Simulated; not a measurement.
Y started on a Pb site next to a Te vacancy in rocksalt PbTe, 63 atoms, charge +1

Method: DFT, PBEsol, PAW, plane waves.

Input file:

```yaml
crystal:
  lattice:
    - [12.880000, 0.000000, 0.000000]
    - [0.000000, 12.880000, 0.000000]
    - [0.000000, 0.000000, 12.880000]
  atoms:
    - { symbol: Te, position: [0.249749, 0.001421, 0.998418] }
    - { symbol: Te, position: [0.250437, 0.001831, 0.499568] }
    - { symbol: Te, position: [0.251255, 0.498071, 0.999761] }
    - { symbol: Te, position: [0.749191, 0.000961, 0.999805] }
    - { symbol: Te, position: [0.750892, 0.998287, 0.501147] }
    - { symbol: Te, position: [0.752012, 0.499280, 0.999172] }
    - { symbol: Te, position: [0.750736, 0.499832, 0.498121] }
    - { symbol: Te, position: [0.998613, 0.250083, 0.998742] }
    - { symbol: Te, position: [0.999714, 0.250616, 0.502536] }
    - { symbol: Te, position: [0.000122, 0.750252, 0.001482] }
    - { symbol: Te, position: [0.999669, 0.752803, 0.499454] }
    - { symbol: Te, position: [0.502026, 0.252397, 0.001351] }
    - { symbol: Te, position: [0.499256, 0.250445, 0.499281] }
    - { symbol: Te, position: [0.500709, 0.752187, 0.000965] }
    - { symbol: Te, position: [0.499030, 0.749739, 0.498231] }
    - { symbol: Te, position: [0.002368, 0.999813, 0.251128] }
    - { symbol: Te, position: [0.001756, 0.000123, 0.753711] }
    - { symbol: Te, position: [0.000558, 0.498917, 0.250893] }
    - { symbol: Te, position: [0.999161, 0.502070, 0.751486] }
    - { symbol: Te, position: [0.497871, 0.000078, 0.248930] }
    - { symbol: Te, position: [0.498565, 0.001228, 0.749952] }
    - { symbol: Te, position: [0.498289, 0.500767, 0.250479] }
    - { symbol: Te, position: [0.500722, 0.499524, 0.749719] }
    - { symbol: Te, position: [0.250062, 0.249069, 0.249712] }
    - { symbol: Te, position: [0.249989, 0.249349, 0.749762] }
    - { symbol: Te, position: [0.252794, 0.750350, 0.248891] }
    - { symbol: Te, position: [0.249205, 0.750942, 0.749489] }
    - { symbol: Te, position: [0.752277, 0.249731, 0.249062] }
    - { symbol: Te, position: [0.750057, 0.248930, 0.748485] }
    - { symbol: Te, position: [0.748986, 0.745630, 0.249340] }
    - { symbol: Te, position: [0.751936, 0.750861, 0.750388] }
    - { symbol: Pb, position: [0.001449, 0.999056, 0.000484] }
    - { symbol: Pb, position: [0.996832, 0.998249, 0.501486] }
    - { symbol: Pb, position: [0.002704, 0.498966, 0.997026] }
    - { symbol: Pb, position: [0.002959, 0.499845, 0.502845] }
    - { symbol: Pb, position: [0.498157, 0.002793, 0.999031] }
    - { symbol: Pb, position: [0.500073, 0.001492, 0.501732] }
    - { symbol: Pb, position: [0.499049, 0.501162, 0.002472] }
    - { symbol: Pb, position: [0.251487, 0.250077, 0.999179] }
    - { symbol: Pb, position: [0.250204, 0.249364, 0.501658] }
    - { symbol: Pb, position: [0.249926, 0.749308, 0.997882] }
    - { symbol: Pb, position: [0.247688, 0.749541, 0.498233] }
    - { symbol: Pb, position: [0.753313, 0.250008, 0.001944] }
    - { symbol: Pb, position: [0.749965, 0.251048, 0.502659] }
    - { symbol: Pb, position: [0.750503, 0.745728, 0.997306] }
    - { symbol: Pb, position: [0.747851, 0.751036, 0.498823] }
    - { symbol: Pb, position: [0.248151, 0.999170, 0.250051] }
    - { symbol: Pb, position: [0.249741, 0.004484, 0.750162] }
    - { symbol: Pb, position: [0.248738, 0.503165, 0.249635] }
    - { symbol: Pb, position: [0.251273, 0.499477, 0.748291] }
    - { symbol: Pb, position: [0.752126, 0.999665, 0.249752] }
    - { symbol: Pb, position: [0.750220, 0.998985, 0.751200] }
    - { symbol: Pb, position: [0.749500, 0.500380, 0.251086] }
    - { symbol: Pb, position: [0.746955, 0.501539, 0.752905] }
    - { symbol: Pb, position: [0.998165, 0.250150, 0.251216] }
    - { symbol: Pb, position: [0.002038, 0.251652, 0.749964] }
    - { symbol: Pb, position: [0.000752, 0.750818, 0.249068] }
    - { symbol: Pb, position: [0.002581, 0.747630, 0.750439] }
    - { symbol: Pb, position: [0.498355, 0.247868, 0.250234] }
    - { symbol: Pb, position: [0.499554, 0.247467, 0.751297] }
    - { symbol: Pb, position: [0.500665, 0.748219, 0.251328] }
    - { symbol: Pb, position: [0.498712, 0.751588, 0.749009] }
    - { symbol: Y, position: [0.499904, 0.499144, 0.499994] }
  symmetry: { detect: false }
kpoints:
  mp_grid: { grid: [1, 1, 1], shift: [0.25, 0.25, 0.25] }
hamiltonian:
  xc: pbesol
total_charge: 1
scf:
  occupations: { method: fermi_dirac, width: 0.01 }
relax:
  f_tol: 0.03
  max_steps: 80
  escape_saddle: false
  adjacent_minimum: "off"
output:
  forces: true
  eigenvalues: true
  populations: true
  charged_corrections: { epsilon: 400 }
  write_density: true
  write_potential: true
  elf: true
  volumetric_format: npy
```

Command:

```sh
dft run in.yaml --threads 4 --pin off --max-ram 42750MiB --runs-dir r --events-out ev --progress --plain --backend cuda --devices 0, --max-vram 37GiB
```

Output (machine lines and repeated set-up lines are left out; […] marks rows cut from tables):

```
Pseudopotentials: kind: paw
Functional definition: PBEsol
  exchange = pbesol_x
  correlation = pbesol_c
Crystal: 63 atoms, lattice volume = 2136.720 Å³
Basis set: ecut = 420 eV, 41851 PW (Γ), exchange–correlation on 180×180×180 points (8 copies of the dense FFT grid, shifted against one another)
Bands: 564, of which v1, the nominal top of the filled ones, is band 470 counted from 1 (469 counted from 0)
Symmetry: 1 space group operations
k-points: 1
Non-local potential: Te, projectors of the file, l = 0: 2, l = 1: 2, l = 2: 2, l = 3: 2
Non-local potential: Pb, projectors of the file, l = 0: 2, l = 1: 2, l = 2: 2, l = 3: 2
Non-local potential: Y, projectors of the file, l = 0: 3, l = 1: 2, l = 2: 2, l = 3: 1
PAW form: soft (Blöchl's): semilocal exchange-correlation on the pseudo side does not see the compensation charge
PAW frozen core: Te, regenerated for the run's functional, and the local potential with it (the file was generated under x = pbe(κ = 0.804, μ = 0.2195149727645171), c = pbe(β = 0.06672455060314922))
PAW frozen core: Pb, regenerated for the run's functional, and the local potential with it (the file was generated under x = pbe(κ = 0.804, μ = 0.2195149727645171), c = pbe(β = 0.06672455060314922))
[…]
Initial density: superposition of atomic densities (neutral atoms scaled as one to the charged cell's electrons: chi_scale 0, normalization atom), corrected by the library's trained network
Initial wavefunctions: pseudopotential atomic-orbital guess
Functional: x = pbesol(κ = 0.804, μ = 0.12345679012345678), c = pbesol(β = 0.046)
SCF iter   1: F=—  HF=-582177.403601 eV  |F-HF|=—  |Δ(HF+E_count)|=         —  Δρ=1.69e-3  dr2=1.67e-1  ethr=1.77e-3  ⟨swp⟩=7.0  Hψ=2216  notcnv=0  defer=4
[…]
SCF iter   2: F=—  HF=-582177.390292 eV  |F-HF|=—  |Δ(HF+E_count)|=   1.33e-2  Δρ=9.73e-4  dr2=3.71e-2  ethr=1.78e-5  ⟨swp⟩=3.0  Hψ=977  notcnv=0  defer=87
[…]
SCF 1 converged in 7 iterations: F = -582177.391640 eV  dr2 = 3.94e-6
[…]
relax step   1: F+E_penalty+E_count = -582177.39164009 eV  Δ(F+E_penalty+E_count) = +0.000e0 eV  max|allowed force component| = 7.599e-1 eV/Å  Δτ_max = 0.0000 Å  (7 SCF iters, dr2 threshold 2.25e-5 eV, accepted)
Initial density: handed on by an earlier stage of this run
Initial wavefunctions: those handed on with the density
[…]
[…]
SCF 2 converged in 7 iterations: F = -582177.865085 eV  dr2 = 9.46e-6
  greatest PAW one-centre occupation: 0.998 electrons in one spin orbital (limit 2), on the Te atom at site 6 (counted from 0), in its partial waves of l = 2
relax step   2: F+E_penalty+E_count = -582177.86508525 eV  Δ(F+E_penalty+E_count) = -4.734e-1 eV  max|allowed force component| = 2.983e-1 eV/Å  Δτ_max = 0.1909 Å  (7 SCF iters, dr2 threshold 3.61e-5 eV, accepted)
[…]
preconditioner: auto → Resta (q_TF=auto, 2.379 Å⁻¹)  ε∞=3.1  [insulator: Δε(μ)=0.905 eV  Ē_g=13.835 eV  σ=0.010 eV  W_gap=1.00  n_scr=460 (ndim 8)  ℏωp=20.0 eV  f_vac=0.014  D(μ)=0.00/eV (n_scr^D=0)  ε∞_Penn≈3.1]
relax step   3: F+E_penalty+E_count = -582177.96418310 eV  Δ(F+E_penalty+E_count) = -9.910e-2 eV  max|allowed force component| = 2.531e-1 eV/Å  Δτ_max = 0.1867 Å  (7 SCF iters, dr2 threshold 5.56e-6 eV, accepted)
preconditioner: auto → Resta (q_TF=auto, 2.379 Å⁻¹)  ε∞=3.1  [insulator: Δε(μ)=0.965 eV  Ē_g=13.827 eV  σ=0.010 eV  W_gap=1.00  n_scr=460 (ndim 8)  ℏωp=20.0 eV  f_vac=0.014  D(μ)=0.00/eV (n_scr^D=0)  ε∞_Penn≈3.1]
relax step   4: F+E_penalty+E_count = -582178.00858855 eV  Δ(F+E_penalty+E_count) = -4.441e-2 eV  max|allowed force component| = 1.249e-1 eV/Å  Δτ_max = 0.1938 Å  (6 SCF iters, dr2 threshold 9.87e-6 eV, accepted)
preconditioner: auto → Resta (q_TF=auto, 2.379 Å⁻¹)  ε∞=3.1  [insulator: Δε(μ)=0.981 eV  Ē_g=13.827 eV  σ=0.010 eV  W_gap=1.00  n_scr=460 (ndim 8)  ℏωp=20.0 eV  f_vac=0.015  D(μ)=0.00/eV (n_scr^D=0)  ε∞_Penn≈3.1]
[…]
SCF 5 converged in 7 iterations: F = -582178.028425 eV  dr2 = 1.48e-6
relax step   5: F+E_penalty+E_count = -582178.02842498 eV  Δ(F+E_penalty+E_count) = -1.984e-2 eV  max|allowed force component| = 8.542e-2 eV/Å  Δτ_max = 0.1723 Å  (7 SCF iters, dr2 threshold 3.80e-6 eV, accepted)
[…]
preconditioner: auto → Resta (q_TF=auto, 2.379 Å⁻¹)  ε∞=3.1  [insulator: Δε(μ)=0.976 eV  Ē_g=13.827 eV  σ=0.010 eV  W_gap=1.00  n_scr=460 (ndim 8)  ℏωp=20.0 eV  f_vac=0.015  D(μ)=0.00/eV (n_scr^D=0)  ε∞_Penn≈3.1]
[…]
SCF 6 converged in 6 iterations: F = -582178.037665 eV  dr2 = 6.14e-7
relax step   6: F+E_penalty+E_count = -582178.03766463 eV  Δ(F+E_penalty+E_count) = -9.240e-3 eV  max|allowed force component| = 3.164e-2 eV/Å  Δτ_max = 0.0442 Å  (6 SCF iters, dr2 threshold 1.78e-6 eV, accepted)
[…]
preconditioner: auto → Resta (q_TF=auto, 2.379 Å⁻¹)  ε∞=3.1  [insulator: Δε(μ)=0.993 eV  Ē_g=13.826 eV  σ=0.010 eV  W_gap=1.00  n_scr=460 (ndim 8)  ℏωp=20.0 eV  f_vac=0.014  D(μ)=0.00/eV (n_scr^D=0)  ε∞_Penn≈3.1]
[…]
SCF iter   5: F=—  HF=-582178.039237 eV  |F-HF|=—  |Δ(HF+E_count)|=   2.38e-7  Δρ=4.07e-6  dr2=1.16e-6  ethr=9.75e-10  ⟨swp⟩=2.0  Hψ=791  notcnv=0  defer=87
SCF iter   6: F=-582178.039237 eV  HF=-582178.039237 eV  |F-HF|=8.03e-9  |Δ(HF+E_count)|=   1.73e-8  Δρ=1.55e-6  dr2=7.69e-8  ethr=1.06e-11  ⟨swp⟩=15.0  Hψ=4457  notcnv=0
SCF 7 converged in 6 iterations: F = -582178.039237 eV  dr2 = 7.69e-8
relax step   7: F+E_penalty+E_count = -582178.03923732 eV  Δ(F+E_penalty+E_count) = -1.573e-3 eV  max|allowed force component| = 1.738e-2 eV/Å  Δτ_max = 0.0307 Å  (6 SCF iters, accepted)
SCF converged after 6 iterations
Free energy (F): -582178.039237 eV
Harris-Foulkes:  -582178.039237 eV  (|F-HF|=8.03e-9)
Internal energy: -582178.039237 eV  (E = F + TS)
E sigma→0 (E₀):  -582178.039237 eV
Fermi energy:    9.102124 eV
--- Per-component energies (eV) ---
  E_band       = -10126.422757
  E_kinetic    = 14821.727502
  E_local      = -76106.472236  (includes V_loc(G=0)·N_el)
  E_nonlocal   = 1421.859954
  E_hartree    = 39723.470552
  E_xc         = -10787.549189
  E_vxc        = -7541.192766  (∫ρ·V_xc dr)
  E_paw        = -462783.918448  (= ΣΔE_a)
  E_vpaw       = -22169.280819  (= ΣTr[D̂ρ^β])
  E_aug_tail   = -0.004724  (compensation charges beyond the density's cutoff)
  E_ewald      = -88480.846307
  E_core_change = 13.693658  (= ΣΔE_core)
  E_smearing   = -0.000000  (= −TS)
  E_closure    = 0.000000  (closes the sum)
  E_deformation_potential = 13.956150  (in the stress; not in F)
  Σ components = -582178.039237   (vs F -582178.039237, Δ=0.00e0)
--- Forces (eV/Å), atoms counted from 1 ---
  atom   1  Te    -0.00008519     0.00116332     0.00228433
  atom   2  Te     0.00115450     0.01628648    -0.00156130
  atom   3  Te     0.00050483    -0.00036347     0.01622945
  atom   4  Te     0.00139906     0.00163491     0.00167917
  atom   5  Te    -0.00097673    -0.00064304     0.00137719
  atom   6  Te    -0.00086087     0.00211224    -0.00097485
  atom   7  Te    -0.00634537     0.00043501     0.00181481
  atom   8  Te     0.00306754    -0.00037990     0.00059044
  atom   9  Te    -0.00334074    -0.00476602    -0.00202772
  atom  10  Te     0.00083843    -0.00112646    -0.00422831
  atom  11  Te     0.00178688    -0.00890831    -0.00216941
  atom  12  Te     0.00100578     0.00109071     0.00071900
  atom  13  Te    -0.00432821     0.00377954     0.00314789
  atom  14  Te    -0.00009263    -0.00005482    -0.00261457
  atom  15  Te    -0.00332740    -0.00189304     0.00039297
  atom  16  Te     0.00186475    -0.00081132     0.00026741
  atom  17  Te    -0.00004069    -0.00280519    -0.00147124
  atom  18  Te    -0.00429172    -0.00223626    -0.00506686
  atom  19  Te     0.00305688    -0.00282021    -0.00990970
  atom  20  Te     0.00268533     0.00168721     0.00117737
  atom  21  Te     0.00165739    -0.00179120    -0.00036877
  atom  22  Te    -0.00380533     0.00209556     0.00466795
  atom  23  Te    -0.00384105    -0.00002271    -0.00139874
  atom  24  Te     0.00245006     0.00189534     0.00256948
  atom  25  Te     0.00116465    -0.00163615     0.00440782
  atom  26  Te     0.00013856     0.00327975    -0.00218431
  atom  27  Te    -0.00017895    -0.00332935    -0.00248396
  atom  28  Te     0.00425107     0.00035572     0.00126594
  atom  29  Te     0.00202356     0.00036844     0.00056946
  atom  30  Te     0.00163944     0.00139918     0.00069674
  atom  31  Te    -0.00011375    -0.00076856    -0.00019974
  atom  32  Pb     0.00233664     0.00136533     0.00602291
  atom  33  Pb    -0.00061218     0.00753249    -0.00409631
  atom  34  Pb     0.00013633     0.00112186     0.00516819
  atom  35  Pb    -0.00106610     0.01381579     0.01671241
  atom  36  Pb    -0.00311858    -0.00020656    -0.00564400
  atom  37  Pb     0.00133237     0.00003915     0.00541861
  atom  38  Pb     0.00107871    -0.00080266     0.00165789
  atom  39  Pb    -0.00004960    -0.00607614    -0.00537387
  atom  40  Pb     0.00428177    -0.01738157     0.00190938
  atom  41  Pb     0.00128734     0.00337485     0.00460980
  atom  42  Pb     0.00217202    -0.01060268     0.00385921
  atom  43  Pb    -0.00332629    -0.00474859     0.00186400
  atom  44  Pb     0.00307565     0.00193035    -0.00436994
  atom  45  Pb    -0.00215824     0.00028047    -0.00334143
  atom  46  Pb     0.00065120    -0.00192170     0.00253318
  atom  47  Pb    -0.00579100    -0.00479332    -0.00669842
  atom  48  Pb     0.00623101     0.00482977     0.00394033
  atom  49  Pb     0.00805715     0.00330407    -0.01723839
  atom  50  Pb    -0.00109209     0.00420168    -0.01009065
  atom  51  Pb     0.00200345     0.00281112    -0.00424463
  atom  52  Pb    -0.00788534    -0.00217512     0.00062854
  atom  53  Pb    -0.00110132    -0.00465008     0.00202626
  atom  54  Pb     0.00431530     0.00273614    -0.00170180
  atom  55  Pb    -0.00871407    -0.00376690     0.00008172
  atom  56  Pb    -0.00100899     0.00524087     0.00057021
  atom  57  Pb     0.00065929     0.00578031     0.00175834
  atom  58  Pb    -0.00412446    -0.00020335     0.00454050
  atom  59  Pb    -0.00082347    -0.00007184    -0.00499863
  atom  60  Pb    -0.00439367    -0.00559412     0.00013821
  atom  61  Pb    -0.00393049    -0.00551517    -0.00011054
  atom  62  Pb     0.00440496     0.00701286     0.00307800
  atom  63  Y      0.00819645    -0.00009846    -0.00580154
  max |Σ_I F_I| component: 8.38e-5 eV/Å
--- Charged-cell corrections in eV (Makov–Payne, q = +1.000 e, ε = 400.000) ---
  F (periodic)     = -582178.039237  (uncorrected; the corrections below are reported, never added to it)
  E_corr1          = +0.003965  (monopole, q²α_M/2εL)
  F Makov-Payne    = -582178.035272  (F + E_corr1; no measured alignment; for a localised charge, not one spread in a band: unchecked)
--- Band table (eV) ---
  k-point 0: bands = ["-34.5884", "-27.7371", "-27.7357", "-27.7318", "-27.7303", "-27.7250", "-27.7233", "-27.7195", "-27.7178", "-27.7113", "-27.7100", "-27.7086", "-27.7072", "-27.7062", "-27.7048", "-27.6948", "-27.6943", "-27.6932", "-27.6928", "-27.6924", "-27.6909", "-27.6887", "-27.6871", "-27.6870", "-27.6854", "-27.6784", "-27.6768", "-27.6672", "-27.6660", "-27.6645", "-27.6644", "-27.6 …
--- Relaxed structure (7 steps of the walk, 7 accepted, 0 SCFs on fresh bases) ---
  F+E_penalty+E_count = -582178.03923732 eV   max|allowed force component| = 1.738e-2 eV/Å
  atoms:
    - { symbol: Te, position: [0.24986905429913533, -0.0003377983599474903, 0.9996815197984672] }
    - { symbol: Te, position: [0.24973873610507413, -0.0011311366855962293, 0.49943847283515225] }
    - { symbol: Te, position: [0.2497464172814812, 0.4993820578729019, 0.9989879054355877] }
    - { symbol: Te, position: [0.7494501633734638, 0.00040419013570072243, 1.0004424698973806] }
    - { symbol: Te, position: [0.74850106287684, 1.0003607324192785, 0.500475470703064] }
    - { symbol: Te, position: [0.7484991148288709, 0.5004273420928701, 1.0004193707340356] }
    - { symbol: Te, position: [0.7496538585770836, 0.5008262706402631, 0.5008611247805432] }
    - { symbol: Te, position: [0.9993668834895139, 0.25086396148890794, 0.998931282468818] }
    - { symbol: Te, position: [1.0013697923803404, 0.2541233074200935, 0.4990345478398646] }
    - { symbol: Te, position: [-0.0007212082231181625, 0.7502971480182764, 0.002088584163851668] }
    - { symbol: Te, position: [0.9986423212847583, 0.747073243794534, 0.5023232540217836] }
    - { symbol: Te, position: [0.4994547119798445, 0.25131104077012956, -0.0004970906814447254] }
    - { symbol: Te, position: [0.501188774394738, 0.26165509022198624, 0.49939160483951406] }
    - { symbol: Te, position: [0.4993071802973653, 0.7490397004217649, 0.0014452984829783047] }
    - { symbol: Te, position: [0.49804867106822326, 0.7380506512915744, 0.5014195924980195] }
    - { symbol: Te, position: [-0.0006140877527400555, 0.9989189702826113, 0.2508847911228825] }
    - { symbol: Te, position: [-0.0007043909595721848, 0.0020413714715540434, 0.7503373186474374] }
    - { symbol: Te, position: [0.0013733114561808291, 0.4989981063044971, 0.2541868885506117] }
    - { symbol: Te, position: [0.9986149123939286, 0.5023076658828969, 0.7471370554344774] }
    - { symbol: Te, position: [0.4994212471012424, -0.0005492180659567309, 0.251336423708914] }
    - { symbol: Te, position: [0.49928139397304055, 0.001406863706169406, 0.7490717546932442] }
    - { symbol: Te, position: [0.5011903436745353, 0.4993834549172727, 0.26171630066582663] }
    - { symbol: Te, position: [0.4980430251046241, 0.5014056466801403, 0.7381187631622711] }
    - { symbol: Te, position: [0.2502532476300726, 0.2463548514022108, 0.24637645806359146] }
    - { symbol: Te, position: [0.2497703568695262, 0.2548888016620779, 0.7456367275536356] }
    - { symbol: Te, position: [0.2497752761169701, 0.7456219313978747, 0.2549472493169026] }
    - { symbol: Te, position: [0.2492255385203589, 0.7535962003106195, 0.7536201715756821] }
    - { symbol: Te, position: [0.7496353056626055, 0.2495524929831996, 0.2495969787334378] }
    - { symbol: Te, position: [0.749439131232314, 0.251319386644798, 0.7495779409881201] }
    - { symbol: Te, position: [0.749427047122487, 0.7495056543349389, 0.25137201327927244] }
    - { symbol: Te, position: [0.7490246301896805, 0.7513660378805245, 0.7514137403112535] }
    - { symbol: Pb, position: [-0.00034990562643367746, 1.0007106905342973, 0.0006894046133816338] }
    - { symbol: Pb, position: [1.000276001867931, 1.0018385683328634, 0.5007242641680809] }
    - { symbol: Pb, position: [0.0002505967676679325, 0.5006173541342435, 1.0018823512765074] }
    - { symbol: Pb, position: [0.051104471531470734, 0.5032141091764378, 0.5031572584307205] }
    - { symbol: Pb, position: [0.4991236230069573, -4.502473579753929e-5, 1.0000517082827969] }
    - { symbol: Pb, position: [0.4991870892533769, -0.0016497649416671507, 0.4997912036230252] }
    - { symbol: Pb, position: [0.4991863640710564, 0.4998436870553244, -0.0015259781646724472] }
    - { symbol: Pb, position: [0.24807410827575796, 0.24924233339655585, 0.9953973045296348] }
    - { symbol: Pb, position: [0.24482613872722297, 0.24905148028370605, 0.4942403053543539] }
    - { symbol: Pb, position: [0.24806994894564965, 0.7495288038379193, 1.004445505131218] }
    - { symbol: Pb, position: [0.241597377420694, 0.7382482436631194, 0.5074282878744191] }
    - { symbol: Pb, position: [0.7497201425705565, 0.24990545488076402, -0.0009313532575589261] }
    - { symbol: Pb, position: [0.750844241046301, 0.2504544895650321, 0.4990776552091124] }
    - { symbol: Pb, position: [0.7496611880389954, 0.7509142639528824, 1.001740150317231] }
    - { symbol: Pb, position: [0.7484398486576683, 0.7506186808438345, 0.5013279247887898] }
    - { symbol: Pb, position: [0.24814211917388615, 0.9953134703974363, 0.2493095260800742] }
    - { symbol: Pb, position: [0.24802729666788675, 0.004386761570235013, 0.7495655978887636] }
    - { symbol: Pb, position: [0.24476304286600198, 0.49415271134273764, 0.24929485242489005] }
    - { symbol: Pb, position: [0.24162816714593066, 0.5073764112973095, 0.7385573060517858] }
    - { symbol: Pb, position: [0.7496480309030098, 0.9989764150853835, 0.2499326103836312] }
    - { symbol: Pb, position: [0.7497547324004543, 1.0016548029865386, 0.7509394303250269] }
    - { symbol: Pb, position: [0.750894687141972, 0.4990040575458395, 0.25050176494689896] }
    - { symbol: Pb, position: [0.7483780721038045, 0.501258267517319, 0.7506655293537097] }
    - { symbol: Pb, position: [0.9985312308520309, 0.2481317620680158, 0.24813984286168944] }
    - { symbol: Pb, position: [-0.001195301891330838, 0.25146936220782523, 0.7492177436982567] }
    - { symbol: Pb, position: [-0.001275374502549249, 0.7490909432288144, 0.25151566018785254] }
    - { symbol: Pb, position: [-0.0016202946890742057, 0.7533409013220856, 0.753284688141534] }
    - { symbol: Pb, position: [0.4991772131924535, 0.24739724515233436, 0.24748352827526168] }
    - { symbol: Pb, position: [0.49886843697926003, 0.25076185269347495, 0.7492467035096131] }
    - { symbol: Pb, position: [0.49880839594308896, 0.7493042516232803, 0.2506780564966286] }
    - { symbol: Pb, position: [0.49901622180259875, 0.7526162203293454, 0.7526548144877454] }
    - { symbol: Y, position: [0.5207672670068347, 0.4994681743143429, 0.49959436908442234] }
--- Löwdin populations: 63 sites ---
  site symbol       q [e]
     0     Te     16.1364
     1     Te     16.1254
[…]
    61     Pb     13.7742
    62      Y     10.3993
  spilling = 0.001886 (of n_electrons = 940.000000)
```

Absolute energies hang on the potentials; compare differences alone.

One k point and one spin start were run, so the state needn't be the lowest, and an added charge can sit in a band of the host.

Time: 22 s of wall time on one NVIDIA H100 with 4 processor threads, on a host shared with other runs; peak host memory 1.9 GiB.
